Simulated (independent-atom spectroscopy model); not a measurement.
## WSe₂: photoelectron survey

Material: WSe₂, density 9.32 g/cm³ (nominal value). Simulated without chemical shifts from Dirac-Slater cross sections, dipole angular factors and TPP-2M paths; analyser transmission is flat. The TPP-2M gap parameter is 1.2 eV. At this photon energy non-dipole terms are ignored and TPP-2M is extrapolated. Listed are full shells bound by more than 14 eV, with kinetic energy above 150 eV and area above 1 % of the strongest (a doublet is listed only if both partners pass the cuts on binding and kinetic energy, and then whole if its stronger partner passes 1 %); Auger lines and the 2s levels of N, O and F are left out, and shallow levels are bands in real solids.

Conditions: photon energy 5414.7 eV, 90° between source and analyser.

| binding energy (eV) | assignment | relative intensity |
| --- | --- | --- |
| 31.4 | W 4f7/2 | 2.7 |
| 33.6 | W 4f5/2 | 2.2 |
| 36.8 | W 5p3/2 | 4.7 |
| 45.3 | W 5p1/2 | 2.7 |
| 54.6 | Se 3d5/2 | 1.2 |
| 55.5 | Se 3d3/2 | 0.86 |
| 75.6 | W 5s | 2.8 |
| 160.7 | Se 3p3/2 | 12.1 |
| 166.5 | Se 3p1/2 | 6.6 |
| 229.6 | Se 3s | 14.8 |
| 243.5 | W 4d5/2 | 23.7 |
| 255.9 | W 4d3/2 | 17.9 |
| 423.6 | W 4p3/2 | 30.1 |
| 490.4 | W 4p1/2 | 16.0 |
| 594.1 | W 4s | 13.9 |
| 1433.9 | Se 2p3/2 | 75.6 |
| 1474.3 | Se 2p1/2 | 40.6 |
| 1652.0 | Se 2s | 71.0 |
| 1809.0 | W 3d5/2 | 100.0 |
| 1872.0 | W 3d3/2 | 73.5 |
| 2281.0 | W 3p3/2 | 89.8 |
| 2575.0 | W 3p1/2 | 42.5 |
| 2820.0 | W 3s | 30.2 |
